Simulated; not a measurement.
Ca₂ZnN₂ in space group I4/mmm (No. 139; Zn on 2a, Ca on 4e, N on 4e), PBE in a plane-wave PAW code, all energies at zero smearing, with the estimated change up to a 700 eV cutoff added, with one set of potentials and settings (totals compare only within such a set). Cell of 5 atoms (1 Zn, 2 Ca, 2 N): -7724.281 eV.

| element | reference phase | E (eV/atom) |
|---|---|---|
| Zn | C2/m, 3 atoms in the cell | -3319.0295 |
| Ca | Fm-3m, 1 atoms in the cell | -1816.8597 |
| N | Pa-3, 8 atoms in the cell | -384.0325 |

Formation energy per atom, worked out: (-7724.281 − 1×(-3319.0295) − 2×(-1816.8597) − 2×(-384.0325))/5 = -0.693 eV/atom (-67 kJ per mol of atoms), at 0 K, without zero-point energy or fitted corrections.

The workflow started from an entry of the Crystallography Open Database (COD). Its standing as an ambient phase is unchecked. Symmetry was held in the PBE relaxation; its stability against distortions is not shown here. The references are the lowest solids computed at this level, not always the standard phases (solids in place of the gases).

Potentials: the later of the program's two PAW sets.
